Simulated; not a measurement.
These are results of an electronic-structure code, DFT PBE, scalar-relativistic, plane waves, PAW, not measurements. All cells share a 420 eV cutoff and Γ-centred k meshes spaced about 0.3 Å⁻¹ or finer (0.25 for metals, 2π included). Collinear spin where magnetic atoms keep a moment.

A search for Li₂RuBr₃ relaxed 27 candidates briefly (structure types from databases with the species swapped, elements ordered on the sites of database types and random cells on Wyckoff sites, of up to 6 atoms) and refined the best few, then tested the leader with opposed magnetic orders.

The zero of energy is the elements' standard structures at the same level; no fitted shifts are applied. The references include crystalline Br.

Question: Which structure came out lowest?

Answer: Space group I4/mmm (No. 139), tetragonal, a = 3.816 Å, c = 16.305 Å. Li is surrounded by 5 Br at 2.58–2.70 Å and 1 Br at 2.96 Å; Ru has 6 Br at 2.61–2.70 Å; around Br on a site of symmetry 4mm lie 1 Ru at 2.61 Å, 4 Li at 2.70 Å and 1 Li at 2.96 Å; Br on a site of symmetry 4/mmm has 2 Li at 2.58 Å and 4 Ru at 2.70 Å. It came from an ordering on the HBr type (Fmmm). The next of the refined candidates lies 23 meV/atom higher. Its phonons weren't computed. 1 candidate of the short list didn't finish refining.

```
Li Ru Br
1.0
    -1.90800    1.90800    8.15258
     1.90800   -1.90800    8.15258
     1.90800    1.90800   -8.15258
Li Ru Br
2 1 3
Cartesian
  0.0000 0.0000 5.5716
  0.0000 0.0000 10.7336
  0.0000 0.0000 0.0000
  0.0000 0.0000 13.6960
  0.0000 0.0000 2.6092
  0.0000 0.0000 8.1526
```

It is the lowest that this search found, not a proven ground state; larger cells weren't tried, and a mixture of other phases may lie lower. The reference form of Br is held partly by dispersion forces, which this level lacks. The runs of the search kept here took about 310 CPU minutes on Arm Neoverse N1, a shared host. Some structure types and database cells were kept out of the candidates from the start, so a known form may be missing.
